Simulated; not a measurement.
NaF (rock salt, space group No. 225) at seven volumes, PBEsol (plane waves, PAW), scaled uniformly. One row is withheld.

```csv
V (Å³/atom),P (GPa),gap on the k-mesh (eV)
11.280,5.69,6.72
11.652,3.47,6.54
12.024,1.59,6.36
12.396,0.00,6.20
12.768,-1.34,6.05
13.139,?,?
13.511,-3.43,5.77
```

**Question.** Fit the shown pressures and predict the withheld one.

**Answer.** Third-order Birch–Murnaghan: P = (3/2)B₀(x^(7/2) − x^(5/2))[1 + (3/4)(B′ − 4)(x − 1)] with x = (V₀/V)^(2/3). Least squares on the six rows gives V₀ = 12.397 Å³/atom, B₀ = 48.53 GPa, B′ = 4.59. At V = 13.139, x = 0.9620 and P = -2.47 GPa. The run itself gave -2.47 GPa.

**Question.** Do the same for the gap.

**Answer.** A parabola in y = ln(V/V₀) gives E_g = 6.20 + (-5.2)y + (3)y² eV; at y = 0.0581 that is 5.91 eV. The run gave 5.91 eV.

Space group Fm-3m (rock salt). Symmetry was held in the PBEsol relaxation.

Potentials: the earlier of the program's two PAW sets. The files were generated under PBE; for other functionals the program regenerates the frozen cores, and for LDA and PBEsol the local potential too.
